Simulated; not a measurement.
Relaxed-ion elastic tensor of Zn2SnO4 (spinel, Fd-3m) in GPa (Voigt order), PBEsol in a plane-wave PAW code; density 6.46 g/cm³, 11.50 Å³ per atom.

```
 202   151   151   0.0   0.0   0.0
 151   202   151   0.0   0.0   0.0
 151   151   202   0.0   0.0   0.0
 0.0   0.0   0.0  75.1   0.0   0.0
 0.0   0.0   0.0   0.0  75.1   0.0
 0.0   0.0   0.0   0.0   0.0  75.1
```

Problem. Is the crystal mechanically stable?

Solution. Yes: the smallest eigenvalue of C is 50.9 GPa.

Problem. Work out the Voigt, Reuss and Hill averages.

Solution. K_V = 168, K_R = 168, K_H = 168; G_V = 55.3, G_R = 42.2, G_H = 48.7 GPa.

Problem. Give Young's modulus, Poisson's ratio, Pugh's ratio and the universal anisotropy index.

Solution. E = 9KG/(3K + G) = 133 GPa; ν = 0.37; K/G = 3.45 (ductile by the Pugh limit of 1.75); A_U = 5G_V/G_R + K_V/K_R − 6 = 1.55.

Problem. Estimate the sound speeds and the Debye temperature.

Solution. v_l = √((K + 4G/3)/ρ) = 6000 m/s, v_t = √(G/ρ) = 2750 m/s, mean 3090 m/s; Θ = (h/k)(3n/4πV)^(1/3) v_m = 408 K.

Problem. Give the Zener ratio and Young's modulus along [100], [110] and [111].

Solution. A = 2C44/(C11 − C12) = 2.95; 1/E = S11 − 2(S11 − S12 − S44/2)Γ with Γ = 0, 1/4, 1/3 gives 72.7, 138, 196 GPa.

The cell is a constructed one: a structure type filled with these elements; the Crystallography Open Database copy checked does not list it. Whether it is the stable phase at ambient conditions was not checked. Symmetry was held in the PBEsol relaxation; of distortions, only those at the zone centre were tested. Scalar-relativistic: spin–orbit coupling is off unless named, which matters more the heavier the elements.

Potentials: the earlier of the program's two PAW sets. The files were generated under PBE; for other functionals the program regenerates the frozen cores, and for LDA and PBEsol the local potential too.
